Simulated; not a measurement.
Fe8N:
```
Fe8N
1.0
   -2.78423     2.78423     3.07133
    2.78423    -2.78423     3.07133
    2.78423     2.78423    -3.07133
Fe N
8 1
Direct
  0.25000   0.75000   0.50000
  0.75000   0.25000   0.50000
  0.29313   0.29313   0.00000
  0.70687   0.70687   0.00000
  0.24318   0.24318   0.48635
  0.75682   0.75682   0.51365
  0.24318   0.75682   0.00000
  0.75682   0.24318   0.00000
  0.00000   0.00000   0.00000
```
The run started spin-polarised and ended ferromagnetic.

Relaxed with PBEsol. Special points in fractions of this cell's reciprocal vectors: Γ (0.000, 0.000, 0.000); X (0.000, 0.000, 0.500); P (0.250, 0.250, 0.250); N (0.000, 0.500, 0.000); M (0.500, 0.500, -0.500); S (0.455, 0.545, -0.455); S0 (-0.455, 0.455, 0.455); R (-0.411, 0.411, 0.500); G (0.500, 0.500, -0.411).

Q: List the band energies nearest the Fermi level at these points for the unnamed program at the PBEsol level (PAW).

A: In eV from the Fermi level; about four levels below and three above (degenerate sets whole), none deeper than 8.9 eV; points with the same levels are listed once.

| k | below | above |
|---|---|---|
| Γ ↑ | -0.12 -0.12 -0.12 -0.03 | 0.32 0.32 1.50 |
| X ↑ | -1.18 -0.38 -0.19 -0.15 | 0.28 0.68 1.63 |
| P ↑ | -0.79 -0.53 -0.53 -0.23 | 0.75 1.64 1.64 |
| N ↑ | -0.90 -0.61 -0.40 -0.23 | 0.61 0.63 0.78 |
| M ↑ | -0.86 -0.70 -0.34 -0.34 | 0.10 2.54 2.54 |
| S ↑ | -0.86 -0.73 -0.40 -0.33 | 0.26 2.44 2.55 |
| R ↑ | -0.84 -0.75 -0.49 -0.28 | 0.40 2.31 2.60 |
| Γ ↓ | -0.53 -0.30 -0.12 -0.12 | 0.37 0.64 0.64 |
| X ↓ | -1.23 -0.95 -0.63 -0.11 | 0.10 0.18 0.19 |
| P ↓ | -1.42 -1.31 -1.31 -1.02 | 0.28 0.28 0.64 |
| N ↓ | -1.12 -0.94 -0.38 -0.29 | 0.18 0.19 0.29 |
| M ↓ | -0.14 -0.14 -0.08 -0.08 | 0.19 0.21 0.35 |
| S ↓ | -0.23 -0.16 -0.11 -0.03 | 0.20 0.21 0.40 |
| R ↓ | -0.32 -0.29 -0.21 -0.08 | 0.01 0.16 0.24 |

Space group I4/mmm. The first step of the workflow began from a Materials Project structure, measured or hypothetical; the Crystallography Open Database copy checked does not list it. Its standing as an ambient phase is unchecked. The PBEsol relaxation kept the symmetry of its start; its stability against distortions is not shown here. Magnetic state: ferromagnetic, chosen from 5 collinear starts compared on coarse meshes (ties went to the first, and starts can fall back to one state), not a proven ground state. No Hubbard U is applied.

Potentials: the later of the program's two PAW sets.
